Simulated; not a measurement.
Q: ScC (rock salt, Fm-3m) is relaxed with plane-wave PAW LDA. What lattice parameters of the conventional cell result?

A: a = 4.591 Å.

Q: Is it a metal or does it have a gap at this level?

A: No gap at this level.

The first step of the workflow began from a Materials Project structure, measured or hypothetical; the Crystallography Open Database copy checked does not list it. Its standing as an ambient phase is unchecked. Symmetry was held in the LDA relaxation; of distortions, only those at the zone centre were tested. The run is not spin-polarised.

Potentials: the later of the program's two PAW sets.
